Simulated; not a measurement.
Starting cell, hypothetical Ga (space group Fmmm):

```yaml
crystal:
  lattice:
    - [0.00000, 2.53017, 5.12954]
    - [1.37132, 0.00000, 5.12954]
    - [1.37132, 2.53017, 0.00000]
  atoms:
    - { symbol: Ga, position: [0.87095, 0.87095, 0.12905] }
    - { symbol: Ga, position: [0.12905, 0.12905, 0.87095] }
```

Scan: atom 1 (Ga, nearest neighbour Ga at 2.648 Å; its periodic images, 2.74 Å or more away, move with it) is displaced along Cartesian [111], direction (0.577, 0.577, 0.577) in Cartesian axes, by s. The other atoms stay.

Calculation: r2SCAN+rVV10 (plane waves to 500 eV, PAW, scalar-relativistic). k mesh 16×16×16 (Γ-centred), Fermi-Dirac smearing 0.05 eV. With partly filled bands, energies and forces of such displacements shift with the k mesh and the smearing. F∥ is the force on the atom along that direction. Ga was placed on the black-P prototype; in this space group it isn't among the measured cells at hand, so it is a hypothetical phase, unless it forms under other conditions. Ga was relaxed with its symmetry unable to fall. The relaxation of Ga began in Cmce and ended in this group.

```
s (Å)   F∥ (eV/Å)
------  ---------
-0.260      0.457
-0.208      0.361
-0.156      0.271
-0.104      0.185
-0.052      0.097
0.000       0.008
0.052      -0.082
0.104      -0.170
0.156      -0.255
0.208      -0.339
0.260      -0.422
```

Q: What is the force constant k = d²E/ds² of this move at s = 0?

A: 1.73 eV/Å². The forces along the line at the two nearest points give (0.097 − (-0.082)) / (2·0.052) = 1.72 eV/Å²; the next pair corrects for the finite step.

(A displaced cell: forces are minus the slopes of the energy, force constants its curvatures, and phonons follow from these.)
